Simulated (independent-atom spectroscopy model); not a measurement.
## X-ray reflectivity of Ru / Si

Calculated: specular X-ray reflectivity by Parratt recursion with Névot-Croce roughness and Henke factors; no beam divergence or background; θ is the grazing angle of incidence, not 2θ. Photon energy 8047.8 eV; layers from the top.

| layer | density (g/cm³) | thickness (nm) | roughness of its top (nm) |
| --- | --- | --- | --- |
| Ru | 12.19 | 23.8 | 0.9 |
| Si | 2.33 | substrate | 0.78 |

(θ (°), log₁₀ R): (0.090, -0.01), (0.130, -0.02), (0.170, -0.03), (0.210, -0.03), (0.250, -0.04), (0.290, -0.05), (0.330, -0.07), (0.370, -0.09), (0.410, -0.12), (0.450, -0.20), (0.490, -0.57), (0.530, -0.84), (0.570, -1.12), (0.610, -1.82), (0.650, -1.37), (0.690, -1.67), (0.730, -2.71), (0.770, -2.01), (0.810, -1.95), (0.850, -2.51), (0.890, -3.28), (0.930, -2.48), (0.970, -2.48), (1.010, -3.07), (1.050, -4.01), (1.090, -3.03), (1.130, -2.96), (1.170, -3.43), (1.210, -5.22), (1.250, -3.66), (1.290, -3.45), (1.330, -3.75), (1.370, -5.00), (1.410, -4.44), (1.450, -3.98), (1.490, -4.10), (1.530, -4.82), (1.570, -5.60), (1.610, -4.60), (1.650, -4.54), (1.690, -4.95), (1.730, -6.53), (1.770, -5.38), (1.810, -5.06), (1.850, -5.25), (1.890, -6.00), (1.930, -6.42), (1.970, -5.71), (2.010, -5.68), (2.050, -6.10), (2.090, -7.12), (2.130, -6.50), (2.170, -6.24), (2.210, -6.42), (2.250, -7.06), (2.290, -7.42), (2.330, -6.93), (2.370, -6.91), (2.410, -7.26), (2.450, -7.94)

The reflectivity stays below one half from 0.49° on. Away from its ends the grid shows 11 minima deeper than 0.02 in log₁₀ R, and log₁₀ R is -7.9 at 2.45°.
